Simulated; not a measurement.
WSi₂ (space group P6_222)

```
WSi2
1.0
    4.55091     0.00000     0.00000
   -2.27546     3.94120     0.00000
    0.00000     0.00000     6.56618
Si W
6 3
Cartesian
  2.27546   2.64948   3.28309
 -1.15679   3.29534   5.47181
  1.11866   0.64586   1.09436
  0.00000   1.29172   3.28309
  3.43225   0.64586   5.47181
  1.15679   3.29534   1.09436
 -1.13773   1.97060   1.09436
  2.27546   0.00000   3.28309
  1.13773   1.97060   5.47181
```

The slice is a (1 -1 0 0) plane (indices of the conventional cell) through the point (0.164, 0.328, 0.500) (fractional), spanned by u = [110] and v = [001] in vectors of this cell: u (4.55 Å) and v (6.57 Å, at 90° to u). It covers one period; positions are fractions (u, v).

Level of theory: LDA (plane waves to 420 eV, PAW, scalar-relativistic). k mesh 8×8×5. Inside the PAW spheres the values are not all-electron values, and peaks at nuclei hang on which shells count as valence. At this level the bands of WSi2 touch or barely overlap. Spin-orbit coupling is left out, though W is heavy. This structure of WSi2 comes from the Materials Project and wasn't matched to a measured cell, so whether it has been observed is unchecked; the measured ambient cells at hand have space group No. 139. WSi2 is run without spin polarisation. WSi2 was relaxed with its symmetry unable to fall.

Sketch the valence electron density on this plane as a map.


```
|11224455444444444455555544444455554422|
|44444444444444444455554444444444444444|
|55555544443333444444444444333344445555|
|55554444333333444444444444333333444455|
|55444444333333444455554444333333334444|
|44444433333344445555555544443333444444|
|55444444334444444444444444444444444444|
|55554444444444444433223344554444444455|
|55554444444455443311002244555544444455|
|55554444444455553311113344555544444455|
|44444444444455554433334455554444444444|
|44444444444455555555555555444444444444|
|44444444444444555555555544444444333344|
|33444444444444555555554444444444333333|
|44444444555555555555444444444444444444|
|44445566777766665555444455444444444444|
|44556677888888775555555555554444555544|
|55556688999999886655555555555555555555|
|55557788999999886655555555554455555555|
|55556688999988775555445555554455555555|
|55555566777777665544444444444444555555|
|44555555556655554444444444444444444444|
|55555555554444444444333333444444444444|
|55555555444444444444443333334444444455|
|55555555444444444444444444444444445555|
|44445555554444444444444444444444555544|
|11334455554444444455554444444455554422|
|00114455554444444455555544444455554411|
```
Scale: ten equal steps from -1.36 (start of '0') to 0.52 (end of '9'), in the order '0123456789'. Values: log₁₀ of the valence density in e/Å³. The map has 19 points along u (two characters each, u = 0 at the left) and 28 along v (v = 0 in the bottom row). The scale is logarithmic, as a density can span decades between atoms and voids.
